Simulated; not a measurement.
## What moves the field gradients of CsB6H6?

Cell of run 1: a computed structure from the Materials Project (it need not be an observed phase), taken as it stands.

```yaml
crystal:
  lattice:
    - [0.00000, 5.59969, 5.59969]
    - [5.59969, 0.00000, 5.59969]
    - [5.59969, 5.59969, 0.00000]
  atoms:
    - { symbol: Cs, position: [0.75000, 0.75000, 0.75000] }
    - { symbol: Cs, position: [0.25000, 0.25000, 0.25000] }
    - { symbol: B, position: [0.20750, 0.04928, 0.79250] }
    - { symbol: B, position: [0.04928, 0.20750, 0.95072] }
    - { symbol: B, position: [0.95072, 0.04928, 0.20750] }
    - { symbol: B, position: [0.20750, 0.95072, 0.04928] }
    - { symbol: B, position: [0.04928, 0.95072, 0.79250] }
    - { symbol: B, position: [0.20750, 0.79250, 0.95072] }
    - { symbol: B, position: [0.95072, 0.20750, 0.79250] }
    - { symbol: B, position: [0.79250, 0.04928, 0.95072] }
    - { symbol: B, position: [0.79250, 0.20750, 0.04928] }
    - { symbol: B, position: [0.79250, 0.95072, 0.20750] }
    - { symbol: B, position: [0.95072, 0.79250, 0.04928] }
    - { symbol: B, position: [0.04928, 0.79250, 0.20750] }
    - { symbol: H, position: [0.08575, 0.35440, 0.91425] }
    - { symbol: H, position: [0.35440, 0.08575, 0.64560] }
    - { symbol: H, position: [0.91425, 0.08575, 0.35440] }
    - { symbol: H, position: [0.35440, 0.91425, 0.08575] }
    - { symbol: H, position: [0.08575, 0.91425, 0.64560] }
    - { symbol: H, position: [0.35440, 0.64560, 0.91425] }
    - { symbol: H, position: [0.91425, 0.35440, 0.64560] }
    - { symbol: H, position: [0.64560, 0.08575, 0.91425] }
    - { symbol: H, position: [0.64560, 0.35440, 0.08575] }
    - { symbol: H, position: [0.64560, 0.91425, 0.35440] }
    - { symbol: H, position: [0.91425, 0.64560, 0.08575] }
    - { symbol: H, position: [0.08575, 0.64560, 0.35440] }
```

Sites (sets of like atoms) are named by element and the number of their first atom in this list.

All runs are DFT with the program (plane waves and PAW, scalar-relativistic unless spin–orbit coupling is named, Γ-centred meshes, Fermi–Dirac smearing where given) in this cell.

Run 1: PBE, atoms as given; 420 eV, 5×5×5 k-points, smearing 0.05 eV.
Run 2: r2SCAN, atoms as given; 500 eV, 5×5×5 k-points, smearing 0.05 eV.
Run 3: PBE with spin–orbit coupling, atoms as given; 420 eV, 5×5×5 k-points, smearing 0.05 eV.

```
run    B V_zz (η)   H V_zz (η)
  1  -0.71 (0.05)  1.98 (0.04)
  2  -0.70 (0.05)  1.97 (0.05)
  3             ?            ?
```

V_zz in 10²¹ V/m²; 2 of the 3 sets of like atoms are followed.

**Question.** Estimate the row of run 3.

**Answer.** B: -0.71 (0.05); H: 1.98 (0.04). It lies nearest to run 1, from whose tensors on these sites it differs by 0.00 at most (largest principal value of the difference). Taken one at a time, the functional (r2SCAN with its higher cutoff) moves the tensors on these sites by up to 0.01 (largest principal value of the change, on H), spin–orbit coupling by 0.00.

Time and hardware: 3 timed runs behind this (inputs of 26 atoms) needed 14 s to 1.8 min of wall time each, on one thread of Intel Xeon 6975P-C (Granite Rapids). Launch command: `dft run input.yaml --threads 1 --pin off --max-ram 2560MiB --backend cpu --events-out ev --progress --plain --runs-dir out`. The hosts were shared, so the times are rough. The program was a development build.
